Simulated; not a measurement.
SiO$_{2}$ in space group P4_12_12 (No. 92; Si on 4a, O on 8b) under volume change, HSE06 (plane waves, PAW), shape and atoms relaxed at each volume.

| V (Å³/atom) | E − E(relaxed) (meV/atom) | P (GPa) | gap on the k-mesh (eV) |
|---|---|---|---|
| 13.772 | 6.6 | 1.64 | 7.61 |
| 14.226 | 2.9 | 1.03 | 7.54 |
| 14.680 | 0.7 | 0.45 | 7.47 |
| 15.134 | 0.0 | 0.02 | 7.40 |
| 15.588 | 0.6 | -0.42 | 7.33 |
| 16.042 | 2.3 | -0.75 | 7.27 |
| 16.496 | 5.2 | -1.21 | 7.21 |

What does a third-order Birch–Murnaghan fit give for V₀, B₀ and B′?

V₀ = 15.14 Å³/atom, B₀ = 15.2 GPa, B′ = 2.6.

How does the gap respond to pressure near equilibrium?

dE_g/d ln V ≈ -2.2 eV, so dE_g/dP = −(dE_g/d ln V)/B₀ ≈ 150 meV/GPa (for the gap sampled on this mesh).

The HSE06 relaxation kept the symmetry of its start.

Potentials: the later of the program's two PAW sets.
